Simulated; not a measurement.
# AlC₆, first-principles data

AlC6:
```
CELL_PARAMETERS angstrom
      4.24684     0.00000     0.00000
     -2.12342     3.67787     0.00000
      0.00000     0.00000     5.27422
ATOMIC_POSITIONS crystal
  C  0.33364 0.33364 0.00000
  C  0.33364 0.00000 0.00000
  C  0.00000 0.66636 0.00000
  C  0.00000 0.33364 0.00000
  C  0.66636 0.00000 0.00000
  C  0.66636 0.66636 0.00000
  Al 0.00000 0.00000 0.50000
```

Space group P6/mmm (No. 191); conventional cell a = b = 4.247 Å, c = 5.274 Å, α = β = 90.00°, γ = 120.00°.

Method: LDA in a plane-wave PAW code. Structure relaxed to zero pressure with the same functional. Other levels are named where they apply.

Cell and energy:

Volume per atom: 11.77 Å³
Density: 2.00 g/cm³
Formation energy from the elements (no fitted shifts): 0.33 eV/atom

Electronic structure:

- Electronic character = metallic (no gap)
- Density of states at the Fermi level = 0.35 states/eV per atom (mean over ±0.08 eV)

Mechanics:

- Bulk modulus (Birch–Murnaghan fit) = 31.5 GPa
- Pressure derivative B′ = 11.4
- Elastic constants (relaxed ions, GPa) = C11 = 662, C12 = 119, C13 = 22.5, C33 = 36.5, C44 = 2.3
- Mechanical stability = stable (all eigenvalues of C positive)

Phonons:

- Highest zone-centre frequency = 1452 cm⁻¹
- Zone-centre stability = no imaginary mode at Γ

The start of the workflow was typed in or built on a structure type; neither database checked (COD, Materials Project) lists it. Its standing as an ambient phase is unchecked. The cell was relaxed with LDA under the symmetry of its start. The volume moved by 19 % from the start of the relaxation. Its formation energy is positive at this level, so the cell may be metastable or incomplete. A crystal of weakly bound units computed without a dispersion correction: the cell and the soft elastic constants depend strongly on that. As this level gives no gap, shear constants depend on the k-mesh and smearing (Fermi–Dirac, 0.1 eV here). As this level gives no gap, phonon frequencies hold no LO–TO term and depend on the k-mesh and smearing (Fermi–Dirac, 0.1 eV here). The references are the lowest solids computed at this level, not always the standard phases.

Potentials: the earlier of the program's two PAW sets. The files were generated under PBE; for other functionals the program regenerates the frozen cores, and for LDA and PBEsol the local potential too.
